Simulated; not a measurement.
Method: DFT PBE, scalar-relativistic, plane waves, PAW. Settings: cutoff 420 eV, Γ-centred meshes spaced at most about 0.3 Å⁻¹ (2π included), Gaussian smearing. No spin polarisation in the final relaxations.

Temperature and zero-point effects are left out. Both are relaxed sheets, periodic along a and b.

Two relaxed structures of GeBr2:

A. Layer group p2_1/b11 (No. 17), a = 8.512 Å, b = 7.072 Å, γ = 90.0°, thickness 3.27 Å between the outermost nuclei. Ge at height 1.56 Å has 4 Br at 2.61–2.92 Å; Br at height 0.09 Å has 2 Ge at 2.66–2.81 Å; Br at height 0.00 Å has 2 Ge at 2.61–2.92 Å.

B. Layer group p-3m1 (No. 72), a = 4.066 Å, b = 7.046 Å, γ = 90.0°, thickness 3.22 Å between the outermost nuclei. Ge at height 1.61 Å has 6 Br at 2.85 Å; Br at height 0.00 Å has 3 Ge at 2.85 Å.

Task: Which would you expect to be lower, and how large is the difference?

Result: They are level within the accuracy (3 meV/atom apart, with A the lower in these runs). A has layer group p2_1/b11 (No. 17), 5.0 Å²/atom and a gap of 2.52 eV on its mesh; B has layer group p-3m1 (No. 72), 4.8 Å²/atom and a gap of 2.34 eV. Counting Br atoms around Ge (those within 1.25 times the shortest such distance or 1.15 times the sum of covalent radii, 1.27 where that leaves under three; the shortest distance is added where it exceeds 1.18 times the sum of covalent radii), A has Ge 6 and B has Ge 6 from 2.8 Å. Both come from invented guesses.

Kohn–Sham gaps at this level usually fall short of measured ones. Cells relaxed within their symmetry can be saddle points. The p2_1/b11 cell of GeBr2 came from shaking the p-3m1 one.

Run times: of two of the runs behind this (PBE cell relaxation; inputs of 6 to 12 atoms), the shorter needed 15 s of wall time and the longer 97 s, on 4 threads of Intel Xeon Platinum 8375C (Ice Lake). Launch command: `dft run input.yaml --threads 4 --pin off --max-ram 8192MiB --backend cpu --events-out ev --progress --plain --runs-dir out`. The hosts were shared, so the times are rough. The program was a development build.
